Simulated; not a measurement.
Input:

Input:
```yaml
crystal:
  lattice:
    - [0.0, 2.2512086024, 2.2512086024]
    - [2.2512086024, 0.0, 2.2512086024]
    - [2.2512086024, 2.2512086024, 0.0]
  atoms:
    - { symbol: Na, position: [0.0, 0.0, 0.0] }
    - { symbol: F, position: [0.5, 0.5, 0.5] }
kpoints:
  mp_grid: { grid: [11, 11, 11] }
basis: { xc_grid: 2 }
hamiltonian:
  xc: lda
  pseudopotentials: { paw: { folder: ./paw }, kind: paw }
scf:
  occupations: { method: gaussian, width: 0.01 }
relax:
  f_tol: 0.002
  max_steps: 60
  cell: { stress_tol: 0.03 }
output: { eigenvalues: true }
```

Output (shortened):

```
Pseudopotential: Na, paw, valence charge 9
Pseudopotential: F, paw, valence charge 7
Functional definition: SPW92
Crystal: 2 atoms, lattice volume = 22.818 Å³
Basis set: ecut = 420 eV, 459 PW (Γ), exchange–correlation on 48×48×48 points (8 copies of the dense FFT grid, shifted against one another)
Bands: 12, of which v1, the nominal top of the filled ones, is band 8 counted from 1 (7 counted from 0)
Symmetry: 48 space group operations
Space group: Fm-3m (ITA 225), of the structure as read, at distance tolerance 2.8e-5 Å
k-points: 56 of 1331
SCF iter   1: F=—  HF=-2265.768282 eV  |F-HF|=—  |Δ(HF+E_count)|=         —  Δρ=2.18e-1  dr2=7.70e0  ethr=3.10e-3  ⟨swp⟩=6.0  Hψ=4033  notcnv=0
preconditioner: auto → none
SCF iter   2: F=—  HF=-2263.291928 eV  |F-HF|=—  |Δ(HF+E_count)|=    2.48e0  Δρ=4.74e-2  dr2=5.62e-1  ethr=3.10e-3  ⟨swp⟩=3.1  Hψ=2019  notcnv=0
SCF iter   3: F=—  HF=-2263.106301 eV  |F-HF|=—  |Δ(HF+E_count)|=   1.86e-1  Δρ=1.09e-2  dr2=2.35e-2  ethr=3.10e-3  ⟨swp⟩=2.6  Hψ=1154  notcnv=0
SCF iter   4: F=—  HF=-2263.096043 eV  |F-HF|=—  |Δ(HF+E_count)|=   1.03e-2  Δρ=7.00e-4  dr2=6.58e-5  ethr=1.47e-4  ⟨swp⟩=2.2  Hψ=1361  notcnv=0
SCF iter   5: F=—  HF=-2263.096036 eV  |F-HF|=—  |Δ(HF+E_count)|=   7.75e-6  Δρ=2.08e-4  dr2=3.74e-6  ethr=4.11e-7  ⟨swp⟩=2.0  Hψ=1167  notcnv=0
SCF iter   6: F=—  HF=-2263.096034 eV  |F-HF|=—  |Δ(HF+E_count)|=   1.33e-6  Δρ=5.67e-5  dr2=5.10e-7  ethr=2.34e-8  ⟨swp⟩=2.0  Hψ=1120  notcnv=0
SCF iter   7: F=-2263.096034 eV  HF=-2263.096034 eV  |F-HF|=8.77e-9  |Δ(HF+E_count)|=   1.42e-8  Δρ=1.01e-5  dr2=1.75e-8  ethr=6.25e-10  ⟨swp⟩=5.5  Hψ=3209  notcnv=0
SCF 1 converged in 7 iterations: F = -2263.096034 eV  dr2 = 1.75e-8
relax step   1: F+E_penalty+E_count = -2263.09603441 eV  Δ(F+E_penalty+E_count) = +0.000e0 eV  max|allowed force component| = 0.0 eV/Å  Δτ_max = 0.0000 Å  P = -0.016 GPa  Ω = 22.818 Å³  (7 SCF iters, dr2 threshold 1.00e-7 eV, accepted)
Crystal: 2 atoms, lattice volume = 22.818 Å³
iter 1 solved again at ethr=4.71e-7 eV; its pass at ethr=3.10e-3 eV (dr2=7.54e-5 eV) is discarded
SCF iter   1: F=—  HF=-2263.096034 eV  |F-HF|=—  |Δ(HF+E_count)|=         —  Δρ=1.03e-5  dr2=1.84e-8  ethr=4.71e-7  ⟨swp⟩=3.0  Hψ=5769  notcnv=0
preconditioner: auto → none
SCF iter   2: F=—  HF=-2263.096034 eV  |F-HF|=—  |Δ(HF+E_count)|=   4.19e-7  Δρ=8.11e-6  dr2=5.47e-9  ethr=1.15e-10  ⟨swp⟩=2.3  Hψ=1176  notcnv=0
SCF iter   3: F=—  HF=-2263.096034 eV  |F-HF|=—  |Δ(HF+E_count)|=   1.17e-9  Δρ=2.34e-6  dr2=5.11e-10  ethr=3.42e-11  ⟨swp⟩=2.0  Hψ=844  notcnv=0
SCF iter   4: F=—  HF=-2263.096034 eV  |F-HF|=—  |Δ(HF+E_count)|=  4.31e-10  Δρ=3.30e-7  dr2=1.07e-11  ethr=3.19e-12  ⟨swp⟩=2.9  Hψ=1174  notcnv=0
SCF iter   5: F=-2263.096034 eV  HF=-2263.096034 eV  |F-HF|=4.55e-13  |Δ(HF+E_count)|=  3.64e-12  Δρ=1.02e-7  dr2=9.41e-13  ethr=1.00e-12  ⟨swp⟩=5.0  Hψ=2407  notcnv=0
SCF 2 converged in 5 iterations: F = -2263.096034 eV  dr2 = 9.41e-13
relax step   2: F+E_penalty+E_count = -2263.09603441 eV  Δ(F+E_penalty+E_count) = -7.582e-9 eV  max|allowed force component| = 0.0 eV/Å  Δτ_max = 0.0000 Å  P = -0.015 GPa  Ω = 22.818 Å³  stress off target by 1.53e-2 GPa  SCF on the basis re-selected at this …
basis re-selected at this cell: Δ(F+E_penalty+E_count) = -7.582e-9 eV, ΔP = +0.001 GPa vs the last step
the relaxation is at rest under the 48 symmetry operations that the run kept from its start: a minimum is not shown …
SCF converged after 5 iterations
Stability not checked: this state was not tested for a lower state beside it, because too few of the mixer's solves of this state at the end of the SCF gave a …
Free energy (F): -2263.096034 eV
Harris-Foulkes:  -2263.096034 eV  (|F-HF|=4.55e-13)
Internal energy: -2263.096034 eV  (E = F + TS)
E sigma→0 (E₀):  -2263.096034 eV
Fermi energy:    4.369993 eV
--- Per-component energies (eV) ---
  E_band       = -227.282860
  E_kinetic    = 311.685719
  E_local      = -1794.732615  (includes V_loc(G=0)·N_el)
  E_nonlocal   = 368.676430
  E_hartree    = 602.915236
  E_xc         = -112.766909
  E_vxc        = -146.308314  (∫ρ·V_xc dr)
  E_paw        = -466.446026  (= ΣΔE_a)
  E_vpaw       = -172.435161  (= ΣTr[D̂ρ^β])
  E_aug_tail   = 0.000650  (compensation charges beyond the density's cutoff)
  E_ewald      = -1172.682660
  E_core_change = 0.254142  (= ΣΔE_core)
  E_smearing   =  0.000000  (= −TS)
  E_closure    = 0.000000  (closes the sum)
  Σ components = -2263.096034   (vs F -2263.096034, Δ=0.00e0)
  [band-id]    e_kinetic+e_local+e_nonlocal+2·e_hartree+e_vxc+e_vpaw+e_augmentation_tail = -227.282821   (vs E_band -227.282860, Δ=3.84e-5)
--- Forces (eV/Å), atoms counted from 1 ---
  atom   1  Na     0.00000000     0.00000000     0.00000000
  atom   2  F      0.00000000     0.00000000     0.00000000
  max |Σ_I F_I| component: 0.0 eV/Å
--- Stress (GPa, compression-positive) ---
       -0.015255       0.000000       0.000000
        0.000000      -0.015255       0.000000
        0.000000       0.000000      -0.015255
  P = ⅓ Tr σ = -0.0153 GPa (-0.153 kbar)
--- Band table (eV; the first three rows and the last of 56) ---
  k-point 0: bands = ["-44.9566", "-17.7805", "-17.4002", "-17.4002", "-17.4002", "1.1413", "1.1413", "1.1413", "7.5986", "20.2907", "20.2907", "20.2907"]
  k-point 1: bands = ["-44.9548", "-17.9212", "-17.4015", "-17.4015", "-17.2459", "0.9486", "1.1162", "1.1162", "7.9195", "19.1370", "20.4407", "20.4407"]
  k-point 2: bands = ["-44.9502", "-18.1346", "-17.4049", "-17.4049", "-16.9957", "0.4870", "1.0482", "1.0482", "8.7520", "17.4964", "20.8389", "20.8389"]
  k-point 55: bands = ["-44.9281", "-18.0459", "-17.5452", "-17.5129", "-16.8487", "0.0769", "0.1355", "0.5292", "14.3289", "14.5602", "16.9789", "19.0023"]
--- Relaxed structure (1 steps of the walk, 1 accepted, 1 SCFs on fresh bases) ---
  F+E_penalty+E_count = -2263.09603441 eV   max|allowed force component| = 0.0 eV/Å   (the final SCF, on the basis selected at the relaxed cell)
  cell:  # Å, volume = 22.8180 Å³
    - [0.0, 2.2512086024, 2.2512086024]
    - [2.2512086024, 0.0, 2.2512086024]
    - [2.2512086024, 2.2512086024, 0.0]
  atoms:
    - { symbol: Na, position: [0.0, 0.0, 0.0] }
    - { symbol: F, position: [0.5, 0.5, 0.5] }
```

Cost: about 5 core-seconds (a rough figure) on shared cores.

The LDA relaxation kept the symmetry of its start.

Potentials: the earlier of the program's two PAW sets. The files were generated under PBE; for other functionals the program regenerates the frozen cores, and for LDA and PBEsol the local potential too.

The program is a plane-wave DFT code.
